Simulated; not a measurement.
Relaxed MgSe (rock salt):

```yaml
crystal:
  lattice:
    - [0.00000, 5.47223, 5.47223]
    - [2.73611, 0.00000, 2.73611]
    - [2.73611, 2.73611, 0.00000]
  atoms:
    - { symbol: Se, position: [0.00000, 0.00000, 0.00000] }
    - { symbol: Se, position: [0.50000, 0.00000, 0.00000] }
    - { symbol: Mg, position: [0.25000, 0.50000, 0.50000] }
    - { symbol: Mg, position: [0.75000, 0.50000, 0.50000] }
```

In each cell atom 3 (Mg, nearest neighbour Se at 2.736 Å; its periodic images, 3.9 Å or more away, move with it) moves by s·(1.000, 0.000, 0.000) (along Cartesian x), the rest being held.

Calculation: r2SCAN (plane waves to 500 eV, PAW, scalar-relativistic). k mesh 4×8×8 (Γ-centred), Fermi-Dirac smearing 0.05 eV. E stands for the smeared free energy. MgSe was relaxed with its symmetry unable to fall. ΔE is measured from the undisplaced structure.

```csv
s (Å),ΔE (meV/cell)
-0.270,155.2
-0.216,withheld
-0.162,52.0
-0.108,22.6
-0.054,5.6
0.000,0.0
0.054,5.6
0.108,22.6
0.162,52.0
0.216,withheld
0.270,155.2
```

Problem. Fit an even polynomial form (powers 2, 4) to the given rows and predict ΔE at s = 0.216.

Solution. Least squares on the 9 given rows: ΔE = (1899)·s² + (3149)·s⁴, in meV/cell with s in Å; root-mean-square residual 0.02 meV/cell. At 0.216 the fit gives 95.5 meV/cell; the calculation gives 95.4 meV/cell, so the interpolation is off by 0.1 (+0.1 %). The quadratic term alone would give 88.6 meV/cell.

(For displaced atoms, the force is minus the slope of the energy, and its curvature is a force constant, which sets phonon frequencies.)
